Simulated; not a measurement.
input.yaml

```yaml
crystal:
  lattice:
    - [3.4820971442, 0.0, 0.0]
    - [-1.7410485721, 3.0155845854, 0.0]
    - [0.0, 0.0, 4.2182280675]
  atoms:
    - { symbol: Ba, position: [0.0, 0.0, 0.0] }
    - { symbol: B, position: [0.3333333333, 0.6666666667, 0.5] }
    - { symbol: B, position: [0.6666666667, 0.3333333333, 0.5] }
basis:
  ecutwfc: 420
kpoints:
  mp_grid: { grid: [15, 15, 10] }
hamiltonian:
  xc: pbesol
scf:
  occupations: { method: gaussian, width: 0.1 }
output:
  forces: true
  stress: true
  eigenvalues: true
```

It can be run as
```bash
dft run input.yaml --threads 1 --pin off --backend cpu --events-out ev --progress --plain --runs-dir out  # memory cap (--max-ram) not shown
```

Computed with DFT PBEsol, scalar-relativistic, plane waves, PAW.

Part of what the program printed, abridged (final results; tables in files aren't shown):

```
SCF 1 converged in 7 iterations: F = -6166.505862 eV  dr2 = 6.82e-9
SCF converged after 7 iterations
Free energy (F): -6166.505862 eV
Harris-Foulkes:  -6166.505862 eV  (|F-HF|=3.92e-9)
Internal energy: -6166.498777 eV  (E = F + TS)
E sigma→0 (E₀):  -6166.502319 eV
Entropy (-TS):   -0.007085 eV (-2.362 meV/atom)
Fermi energy:    11.490475 eV
--- Per-component energies (eV) ---
  E_band       = 29.091797
  E_kinetic    = 263.129002
  E_local      = -173.375000  (includes V_loc(G=0)·N_el)
  E_nonlocal   = 83.232230
  E_hartree    = 55.450824
  E_xc         = -231.054785
  E_vxc        = -212.347592  (∫ρ·V_xc dr)
  E_paw        = -5291.599880  (= ΣΔE_a)
  E_vpaw       = -42.448962  (= ΣTr[D̂ρ^β])
  E_aug_tail   = -0.000006  (compensation charges beyond the density's cutoff)
  E_ewald      = -872.462017
  E_core_change = 0.180855  (= ΣΔE_core)
  E_smearing   = -0.007085  (= −TS)
--- Forces (eV/Å), atoms counted from 1 ---
  atom   1  Ba     0.00000000     0.00000000     0.00000000
  atom   2  B      0.00000000     0.00000000     0.00000000
  atom   3  B      0.00000000     0.00000000     0.00000000
--- Stress (GPa, compression-positive) ---
       -5.832822       0.000000       0.000000
        0.000000      -5.832822       0.000000
        0.000000       0.000000      21.156245
  P = ⅓ Tr σ = 3.1635 GPa (31.635 kbar)
--- Band table (eV; the first three rows and the last of 162) ---
  k-point 0: bands = ["-15.5233", "-0.9818", "0.6020", "0.6020", "2.1826", "10.9320", "10.9320", "11.7358", "11.8887", "14.4918", "16.7956", "16.7956"]
  k-point 1: bands = ["-15.5180", "-1.2012", "0.6080", "0.6080", "2.5142", "10.9743", "10.9743", "11.1679", "12.3961", "14.5341", "16.4397", "16.4397"]
  k-point 2: bands = ["-15.5041", "-1.6529", "0.6239", "0.6239", "3.2902", "10.4351", "11.0929", "11.0929", "12.9893", "14.6590", "15.8086", "15.8086"]
  k-point 161: bands = ["-14.8746", "-1.5578", "-1.5578", "-0.7804", "4.8144", "4.8144", "9.8691", "12.4651", "12.4651", "18.2352", "18.2352", "18.2820"]
```

Self-consistency was reached.

Time and hardware: the PBEsol single point behind this (3 atoms in its input) needed 4.3 s on one thread (processor not recorded). The program was a development build.
